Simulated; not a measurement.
### Question
Each is relaxed and computed with LDA in a plane-wave PAW code. Which is the only one with a gap?
A. NbP, CsCl type
B. Be2B, fluorite or antifluorite type
C. BP, Pnma (B on 4c, P on 4c)
D. P2W, Cmc2_1 (P on 4a, P on 4a, W on 4a)

### Answer
C, BP, Pnma (B on 4c, P on 4c). BP: gap 0.62 eV (indirect); Be2B: metal; P2W: metal; NbP: metal. Constructed cells (a structure type filled with these elements, in neither database checked): NbP, CsCl type. Typed or built starts, not in the databases checked: BP, Pnma (B on 4c, P on 4c). Not the usual ambient phase: BP, Pnma (B on 4c, P on 4c). Standing as an ambient phase not checked: Be2B, fluorite or antifluorite type; P2W, Cmc2_1 (P on 4a, P on 4a, W on 4a). All cells were relaxed under the symmetry of their starts (and spin orders); stability against distortions was not tested throughout. Rows with no word on spin ran without spin polarisation. Scalar-relativistic: spin–orbit coupling is off unless named, which matters more the heavier the elements.

Potentials: the later of the program's two PAW sets.
